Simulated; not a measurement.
Consider the following.

CdTe in space group P4_2/mmc (No. 131; Cd on 2c, Te on 2e), a = b = 4.393 Å, c = 7.906 Å, α = β = γ = 90.00°.

This is the PBE-relaxed structure.

Problem. All from the unnamed program at the PBE level (PAW), unless another level is named. Predict the electronic character.

Solution. metallic (no gap).

Problem. Give the density of states at the Fermi level.

Solution. 0.24 states/eV per atom (mean over ±0.08 eV).

Problem. What about the formation energy from the elements (no fitted shifts)?

Solution. -125 meV/atom.

A made-up cell: these elements were put on the sites of a structure type; neither database checked (COD, Materials Project) lists it. It is not the phase usual at ambient conditions (space group No. 216). The cell was relaxed with PBE under the symmetry of its start; whether a distortion lowers the energy is not shown. The references are the lowest solids computed at this level, not always the standard phases. Spin–orbit coupling is left out wherever it is not named.

Potentials: the later of the program's two PAW sets.
